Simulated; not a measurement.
Input file of a DFT run on CmTl with the program:

```yaml
crystal:
  lattice:
    - [3.492858576, 0.0, 0.0]
    - [0.0, 3.492858576, 4.5600664485]
    - [0.0, 0.0, 9.120132897]
  atoms:
    - { symbol: Cm, position: [0.0, 1.0, 0.0], spin: 7.0 }
    - { symbol: Tl, position: [0.5, 0.5, 0.0] }
    - { symbol: Cm, position: [0.0, 1.0, 0.5], spin: -7.0 }
    - { symbol: Tl, position: [0.5, 0.5, 0.5] }
basis:
  ecutwfc: 500
  ecutrho_ratio: 4
kpoints:
  mp_grid: { grid: [10, 10, 10] }
hamiltonian:
  xc: r2scan
scf:
  occupations: { method: gaussian, width: 0.05 }
output:
  forces: true
  stress: true
  eigenvalues: true
  populations: true
magnetization:
  spin_polarized: true
```

The start was a prototype's sites filled with these elements, not a measured cell.

What will the run give?

Pressure 0.4 GPa, gap on the mesh zero (metallic), site spin moments Cm 7.17, -7.17 μB (r²SCAN, scalar-relativistic).

The output:

```
Pseudopotentials: kind: paw
Pseudopotential: Cm, paw, valence charge 18, recommended cutoff 500 eV (meta_gga), Cm.paw
Pseudopotential: Tl, paw, valence charge 13, recommended cutoff 500 eV (meta_gga), Tl.paw
Crystal: 4 atoms, lattice volume = 111.266 Å³
Basis set: ecut = 500 eV, 2821 PW (Γ), exchange–correlation on 108×180×288 points (64 copies of the dense FFT grid, shifted against one another)
Bands: 46, of which v1, the nominal top of the filled ones, is band 31 counted from 1 (30 counted from 0)
Symmetry: 8 space group operations
Space group: Cmmm (ITA 65), of the structure as read, at distance tolerance 4.8e-5 Å
Magnetic group: BNS 65.489 (UNI 587), of the structure as read, at distance tolerance 4.8e-5 Å
k-points: 186 of 1000
Initial density: superposition of atomic densities (chi_scale 0.1, normalization cell)
Starting moments: Σ|m| = 14 μB on 2 of 4 sites
Starting magnetic order: antiferromagnet; a translation exchanges its spin sublattices: spin-degenerate at every k-point
Initial wavefunctions: pseudopotential atomic-orbital guess
Functional: x = r2scan, c = r2scan; τ floored in thin density (d = 2e-4 eV/Å³)
iter 1 solved again at ethr=8.99e-4 eV; its pass at ethr=3.10e-3 eV (dr2=5.57e-1 eV) is discarded
```

```
SCF iter   1: F=—  HF=-55316.937882 eV  |F-HF|=—  |Δ(HF+E_count)|=         —  Δρ=1.42e-2 (↑1.42e-2 ↓1.42e-2)  dr2=5.47e-1  dr2_τ=1.44e-2  dr2_m=8.31e-2  M=0.000 μB ∫|m|=14.655 μB
Mixer restart at iter 1: flushing history
SCF iter   2: F=—  HF=-55317.103157 eV  |F-HF|=—  |Δ(HF+E_count)|=   1.65e-1  Δρ=1.10e-2 (↑1.10e-2 ↓1.10e-2)  dr2=3.58e-1  dr2_τ=2.05e-3  dr2_m=4.37e-2  M=0.000 μB ∫|m|=14.691 μB  κ⁻¹=1.0e0(r=1)
SCF iter   3: F=—  HF=-55317.237030 eV  |F-HF|=—  |Δ(HF+E_count)|=   1.34e-1  Δρ=5.40e-3 (↑5.40e-3 ↓5.40e-3)  dr2=1.09e-1  dr2_τ=7.20e-4  dr2_m=9.36e-3  M=0.000 μB ∫|m|=14.851 μB  κ⁻¹=1.2e-1(r=2)
SCF iter   4: F=—  HF=-55317.290656 eV  |F-HF|=—  |Δ(HF+E_count)|=   5.36e-2  Δρ=2.11e-3 (↑2.11e-3 ↓2.11e-3)  dr2=2.40e-2  dr2_τ=9.50e-5  dr2_m=6.56e-4  M=0.000 μB ∫|m|=14.991 μB  κ⁻¹=1.8e-2(r=3)
SCF iter   5: F=—  HF=-55317.297913 eV  |F-HF|=—  |Δ(HF+E_count)|=   7.26e-3  Δρ=1.07e-3 (↑1.07e-3 ↓1.07e-3)  dr2=4.74e-3  dr2_τ=2.00e-5  dr2_m=2.01e-4  M=0.000 μB ∫|m|=15.039 μB  κ⁻¹=1.4e-3(r=4)
SCF iter   6: F=—  HF=-55317.301573 eV  |F-HF|=—  |Δ(HF+E_count)|=   3.66e-3  Δρ=7.22e-4 (↑7.22e-4 ↓7.22e-4)  dr2=1.98e-3  dr2_τ=9.25e-6  dr2_m=1.35e-4  M=0.000 μB ∫|m|=15.065 μB  κ⁻¹=6.8e-4(r=5)
SCF iter   7: F=—  HF=-55317.302316 eV  |F-HF|=—  |Δ(HF+E_count)|=   7.43e-4  Δρ=2.54e-4 (↑2.54e-4 ↓2.54e-4)  dr2=3.62e-4  dr2_τ=2.30e-6  dr2_m=1.93e-5  M=0.000 μB ∫|m|=15.065 μB  κ⁻¹=9.8e-5(r=6)
SCF iter   8: F=—  HF=-55317.302398 eV  |F-HF|=—  |Δ(HF+E_count)|=   8.25e-5  Δρ=1.91e-4 (↑1.91e-4 ↓1.91e-4)  dr2=1.80e-4  dr2_τ=6.56e-7  dr2_m=5.81e-6  M=0.000 μB ∫|m|=15.070 μB  κ⁻¹=8.2e-5(r=7)
SCF iter   9: F=—  HF=-55317.302530 eV  |F-HF|=—  |Δ(HF+E_count)|=   1.31e-4  Δρ=9.41e-5 (↑9.41e-5 ↓9.41e-5)  dr2=2.05e-5  dr2_τ=3.29e-7  dr2_m=3.34e-6  M=0.000 μB ∫|m|=15.074 μB  κ⁻¹=7.8e-6(r=8)
...
SCF iter  12: F=—  HF=-55317.302564 eV  |F-HF|=—  |Δ(HF+E_count)|=   1.55e-6  Δρ=1.71e-5 (↑1.71e-5 ↓1.71e-5)  dr2=4.63e-7  dr2_τ=1.04e-8  dr2_m=1.10e-7  M=0.000 μB ∫|m|=15.074 μB  κ⁻¹=5.9e-6(r=8)
SCF iter  13: F=—  HF=-55317.302564 eV  |F-HF|=—  |Δ(HF+E_count)|=   1.22e-7  Δρ=1.38e-5 (↑1.38e-5 ↓1.38e-5)  dr2=2.96e-7  dr2_τ=5.97e-9  dr2_m=8.36e-8  M=0.000 μB ∫|m|=15.074 μB  κ⁻¹=5.5e-6(r=8)
SCF iter  14: F=—  HF=-55317.302564 eV  |F-HF|=—  |Δ(HF+E_count)|=   4.01e-7  Δρ=3.63e-6 (↑3.63e-6 ↓3.63e-6)  dr2=3.16e-8  dr2_τ=1.92e-10  dr2_m=6.08e-9  M=0.000 μB ∫|m|=15.073 μB  κ⁻¹=2.4e-7(r=8)
SCF iter  15: F=-55317.302564 eV  HF=-55317.302564 eV  |F-HF|=1.94e-8  |Δ(HF+E_count)|=   2.92e-8  Δρ=2.23e-6 (↑2.23e-6 ↓2.23e-6)  dr2=1.65e-8  dr2_τ=1.45e-10  dr2_m=1.79e-9  M=0.000 μB ∫|m|=15.073 μB
```

```
SCF 1 converged in 15 iterations: F = -55317.302564 eV  dr2 = 1.65e-8
SCF converged after 15 iterations
Magnetization: 0.0000 μB (31.0000 up, 31.0000 down)
Absolute magnetization: 15.0760 μB (∫|ρ↑−ρ↓|, with the PAW one-centre terms)
Per-site moments (μB) at R_I (Å): [(7.16518, 1.38655), (0.00000, 1.38655), (-7.16518, 1.38655), (0.00000, 1.38655)]
Free energy (F): -55317.302564 eV
E sigma→0 (E₀):  -55317.301527 eV
Entropy (-TS):   -0.002074 eV (-0.518 meV/atom)
Fermi energy:    14.073743 eV
--- Forces (eV/Å), atoms counted from 1 ---
  atom   1  Cm     0.00000000     0.00000000     0.00000000
  atom   2  Tl     0.00000000     0.00000000     0.00000000
  atom   3  Cm     0.00000000     0.00000000     0.00000000
  atom   4  Tl     0.00000000     0.00000000     0.00000000
--- Stress (GPa, compression-positive) ---
       -1.021836       0.000000       0.000000
        0.000000       1.865199       0.000000
        0.000000       0.000000       0.230590
  P = ⅓ Tr σ = 0.3580 GPa (3.580 kbar)
--- Löwdin populations: 4 sites ---
  site symbol       q [e]    m [muB]
     0     Cm     17.6938     7.5503
     1     Tl     13.2721     0.0000
     2     Cm     17.6938    -7.5503
     3     Tl     13.2721     0.0000
```

Total energies depend on the potentials used, so only differences within one code and one set of settings carry meaning.

Without a U the 5f levels of Cm lie too near the Fermi level, so their share of the states there, and what hangs on it, is overstated. No spin–orbit coupling, a notable omission for heavy elements. The run wasn't fully tested for a lower electronic state. The program warned that another magnetic order may lie lower. Site moments are of spin, integrated over atomic spheres.

Of two timed runs behind this (inputs of 4 atoms), the shorter needed 2.7 min of wall time and the longer 3.5 min, on 2 threads (processor not recorded). Among them: r2SCAN single point, 2.7 min. The program was a development build.
